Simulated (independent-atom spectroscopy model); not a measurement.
# Neutron scattering length density of Nb₂Co₃Si

Material: Nb₂Co₃Si, density 8.542 g/cm³ (from a DFT-relaxed cell). Computed from tabulated neutron scattering lengths and cross sections; absorption goes as the wavelength, and magnetic scattering is left out.

Wavelength 2.36 Å.

| Item | Value |
| --- | --- |
| Scattering length density | 3.39 × 10⁻⁶ Å⁻² |
| Critical q | 0.0130 Å⁻¹ |
| Absorption coefficient | 1.97 cm⁻¹ |
| Incoherent coefficient | 0.190 cm⁻¹ |
| N × coherent cross section (no crystal structure) | 0.224 cm⁻¹ |
| 1/e length, absorption and incoherent | 4.63 mm |
| X-ray scattering length density at Cu Kα (rₑNΣf₁, Henke) | 63.1 × 10⁻⁶ Å⁻² |
